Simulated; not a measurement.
CeS (rock salt, space group No. 225) at seven volumes, r²SCAN (plane waves, PAW), scaled uniformly. One row is withheld.

| V (Å³/atom) | P (GPa) |
|---|---|
| 20.900 | ? |
| 21.589 | 6.43 |
| 22.278 | 2.94 |
| 22.967 | 0.00 |
| 23.656 | -2.49 |
| 24.345 | -4.60 |
| 25.034 | -6.38 |

**Question.** Fit the shown pressures and predict the withheld one.

**Answer.** P = (3/2)B₀(x^(7/2) − x^(5/2))[1 + (3/4)(B′ − 4)(x − 1)] with x = (V₀/V)^(2/3). Least squares on the six rows gives V₀ = 22.967 Å³/atom, B₀ = 90.2 GPa, B′ = 4.59. At V = 20.900, x = 1.0649 and P = 10.57 GPa. The run itself gave 10.55 GPa.

Space group Fm-3m (rock salt). The first step of the workflow began from a Materials Project structure, measured or hypothetical; the Crystallography Open Database files this formula in space group No. 225, but the cells were not matched. Whether it is the stable phase at ambient conditions was not checked. The cell was relaxed with r²SCAN under the symmetry of its start; of distortions, only those at the zone centre were tested. The run is not spin-polarised, whereas real CeS has local 4f moments on Ce and orders antiferromagnetically at low temperature, so the volumes and pressures belong to a non-magnetic model state, not to the ground state. The 4f shell is in the valence. No Hubbard U is applied. Scalar-relativistic: spin–orbit coupling is off unless named, which matters more the heavier the elements.

Potentials: the later of the program's two PAW sets.
